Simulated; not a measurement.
PbSe (space group Cmcm)

```
PbSe
1.0
    2.13782    -5.99637     0.00000
    2.13782     5.99637     0.00000
    0.00000     0.00000     4.43238
Pb Se
2 2
Direct
  0.62837   0.37163   0.75000
  0.37163   0.62837   0.25000
  0.86258   0.13742   0.75000
  0.13742   0.86258   0.25000
```

Equation-of-state scan: isotropic scaling of the cell above, V₀ being its volume. The atoms relax within the cell's symmetry.

The numbers are results of r2SCAN+rVV10 (plane waves to 500 eV, PAW, scalar-relativistic), not measurements. k mesh 8×8×8 (Γ-centred), Fermi-Dirac smearing 0.05 eV. The energy includes the smearing's −TS. Compression counts positive. With the shape held, the modulus is that of even scaling; a crystal free to change shape is softer. PbSe was relaxed with its symmetry unable to fall. Spin-orbit coupling is left out, though Pb is heavy. This structure of PbSe comes from the Materials Project and wasn't matched to a measured cell, so whether it has been observed is unchecked; the measured ambient cells at hand have space group No. 225. The zero of ΔE is the relaxed starting cell.

| V (Å³/atom) | ΔE (meV/atom) |
|---|---|
| 25.569 | 45.8 |
| 26.279 | 24.3 |
| 26.989 | 10.2 |
| 27.699 | 2.4 |
| 28.410 | 0.0 |
| 29.120 | withheld |
| 29.830 | 8.2 |
| 30.540 | 17.4 |
| 31.251 | 29.4 |

**Question.** Fit a third-order Birch-Murnaghan form (E₀, V₀, B₀, B₀′ free) to the given rows and predict ΔE at V = 29.120.

**Answer.** Least squares on the 8 given rows: ΔE = E₀ + (9V₀B₀/16)·y²·[2 + (B₀′ − 4)y], y = (V₀/V)^(2/3) − 1, with V₀ = 28.410 Å³/atom, B₀ = 40.92 GPa (160.2 GPa = 1 eV/Å³; the term in eV is multiplied by 1000), B₀′ = 5.64, E₀ = 0.02 meV/atom; root-mean-square residual 0.02 meV/atom. At 29.120 the fit gives 2.2 meV/atom; the calculation gives 2.1 meV/atom, so the two differ by one unit in the last digit, which rounding alone can largely make. For the pressure the fit gives -0.94 GPa against the computed -0.95 GPa.

(Under strain, the slope of the energy per volume gives the stress and its curvature an elastic modulus.)
